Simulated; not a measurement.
In HSE06 (plane waves, PAW), BN in the NiAs type structure (P6_3/mmc) relaxes to a = 2.471 Å, c = 3.986 Å. B has 6 nearest neighbours from 1.74 Å (octahedral).

The Kohn–Sham gap is 2.68 eV (indirect). The valence maximum lies on the Γ–M line, 35 % of the way from Γ and the conduction minimum at K (2 equivalent valleys).

The bulk modulus is 416 GPa. Bader charges are B +2.14, N -2.14 e.

The cell is a constructed one: a structure type filled with these elements. Its sites differ from those of the usual phase in this space group: another stacking or structure type. The cell was relaxed with HSE06 under the symmetry of its start; whether a distortion lowers the energy is not shown. The hybrid was solved on a coarse mesh, the path and, where they were found, the r²SCAN edge points; its band edges are the extreme levels among these.

Potentials: the later of the program's two PAW sets.
